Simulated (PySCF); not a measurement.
## C4H6OS (SMILES C=C1O[C@@H](C)S1): values from several kinds of calculation

**Molecular properties.** Dipole moment: 1.78 D (CAM-B3LYP/def2-TZVP, PySCF) [1]. Dipole moment: 1.85 D (PBE/def2-TZVP, PySCF) [1]. Highest occupied level: -7.49 eV (CAM-B3LYP/def2-TZVP, PySCF) [1]. Highest occupied level: -5.07 eV (PBE/def2-TZVP, PySCF) [1]. Mean static polarisability: 70.1 bohr³ (CAM-B3LYP/def2-TZVP, PySCF) [1]. Mean static polarisability: 72.7 bohr³ (PBE/def2-TZVP, PySCF) [1]. Orbital gap: 7.95 eV (CAM-B3LYP/def2-TZVP, PySCF) [1]. Orbital gap: 3.36 eV (PBE/def2-TZVP, PySCF) [1].

[1] gas phase, geometry B3LYP-D3(BJ)/def2-SVP.

Read each number with its level of theory.
